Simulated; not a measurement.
## Relaxation path: Rb2Te2Pt

DFT, PBEsol, PAW with the program's default frozen-core files, scalar-relativistic; a Γ-centred 7×7×7 k mesh, Fermi–Dirac smearing of 0.02 eV, no spin polarisation. The run relaxes cell and atoms at a target pressure of 0 GPa.

Command: `dft run input.yaml --threads 2 --pin off --max-ram 5120MiB --backend cpu --events-out ev --progress --plain --runs-dir out` It took 89 s on 2 threads of Arm Neoverse V1, with other jobs on the host, peak memory 0.68 GiB.

PAW: frozen-core files, cutoff 420 eV; forces are relaxed below 0.005 eV/Å.

Each step lists its free energy a cell above the last geometry, the pressure, the cell vectors (Å), and Cartesian positions (Å) with forces (eV/Å).

The first step:

```
step 1  dF = 24.36 meV  P = -1.14 GPa
  cell -2.0108 4.1021 5.3761  2.0108 -4.1021 5.3761  2.0108 4.1021 -5.3761
  Rb 0.0000 4.1021 2.1666   0.0000 0.0000 0.0503
  Rb 2.0108 0.0000 3.2095   0.0000 0.0000 -0.0503
  Te 2.0108 1.7422 0.0000   0.0000 -0.2248 0.0000
  Te 0.0000 2.3599 5.3761   0.0000 0.2248 0.0000
  Pt 0.0000 0.0000 0.0000   0.0000 0.0000 0.0000
```

Spin–orbit coupling is left out, which matters for the heavy atoms. The PAW files were made under PBE.

Q: Where does the relaxation end, and by which steps?

A: After 5 geometries, with conventional a, b, c = 4.001, 7.992, 10.673 Å, at 34.128 Å³/atom (-3.80 % against the start) in space group Immm, with a shortest distance of 2.640 Å. The further steps:
```
step 2  dF = 16.86 meV  P = 0.45 GPa
  cell -1.9983 4.0328 5.3590  1.9983 -4.0328 5.3590  1.9983 4.0328 -5.3590
  Rb 0.0000 4.0328 2.1663   0.0000 0.0000 -0.0217
  Rb 1.9983 0.0000 3.1927   0.0000 0.0000 0.0217
  Te 1.9983 1.6905 0.0000   0.0000 0.4173 0.0000
  Te 0.0000 2.3423 5.3590   0.0000 -0.4173 0.0000
  Pt 0.0000 0.0000 0.0000   0.0000 0.0000 0.0000
step 3  dF = 1.53 meV  P = -0.04 GPa
  cell -1.9945 4.0276 5.3468  1.9945 -4.0276 5.3468  1.9945 4.0276 -5.3468
  Rb 0.0000 4.0276 2.1691   0.0000 0.0000 0.0089
  Rb 1.9945 0.0000 3.1777   0.0000 0.0000 -0.0089
  Te 1.9945 1.7255 0.0000   0.0000 0.0256 0.0000
  Te 0.0000 2.3020 5.3468   0.0000 -0.0256 0.0000
  Pt 0.0000 0.0000 0.0000   0.0000 0.0000 0.0000
step 4  dF = 0.28 meV  P = -0.03 GPa
  cell -1.9982 4.0098 5.3388  1.9982 -4.0098 5.3388  1.9982 4.0098 -5.3388
  Rb 0.0000 4.0098 2.1703   0.0000 0.0000 -0.0002
  Rb 1.9982 0.0000 3.1685   0.0000 0.0000 0.0002
  Te 1.9982 1.7251 0.0000   0.0000 0.0010 0.0000
  Te 0.0000 2.2847 5.3388   0.0000 -0.0010 0.0000
  Pt 0.0000 0.0000 0.0000   0.0000 0.0000 0.0000
step 5  dF = 0.00 meV  P = 0.01 GPa
  cell -2.0004 3.9961 5.3366  2.0004 -3.9961 5.3366  2.0004 3.9961 -5.3366
  Rb 0.0000 3.9961 2.1702   0.0000 0.0000 -0.0020
  Rb 2.0004 0.0000 3.1664   0.0000 0.0000 0.0020
  Te 2.0004 1.7233 0.0000   0.0000 -0.0007 0.0000
  Te 0.0000 2.2728 5.3366   0.0000 0.0007 0.0000
  Pt 0.0000 0.0000 0.0000   0.0000 0.0000 0.0000
step 6  dF = 0.74 meV  P = 0.01 GPa  (same geometry on a basis chosen anew; earlier energies don't compare to the last digit)
  cell -2.0004 3.9961 5.3366  2.0004 -3.9961 5.3366  2.0004 3.9961 -5.3366
  Rb 0.0000 3.9961 2.1702   0.0000 0.0000 -0.0020
  Rb 2.0004 0.0000 3.1664   0.0000 0.0000 0.0020
  Te 2.0004 1.7233 0.0000   0.0000 -0.0007 0.0000
  Te 0.0000 2.2728 5.3366   0.0000 0.0007 0.0000
  Pt 0.0000 0.0000 0.0000   0.0000 0.0000 0.0000
```
